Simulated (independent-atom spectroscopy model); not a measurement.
## Electron backscattering and penetration of EuRh₂

Material: EuRh₂, density 11.169 g/cm³ (from a cell in the Crystallography Open Database). Monte Carlo simulation with 6000 electron tracks, free-atom Dirac elastic cross sections and the Joy-Luo stopping power; no straggling, secondaries or channelling.

Beam tilt 60° from the normal.

```csv
beam (keV),backscatter coefficient,mean exit energy / beam energy,depth holding 99 % of tracks (nm),median deposition depth (nm),radius holding 90 % of exits (nm)
10,0.58,0.80,260,64,150
25,0.59,0.82,1100,300,610
50,0.59,0.83,3400,940,1900
```

Run: 2.2 s of CPU time on 1 thread of Intel(R) Xeon(R) Processor @ 2.60GHz (shared host), peak memory 0.87 GiB.
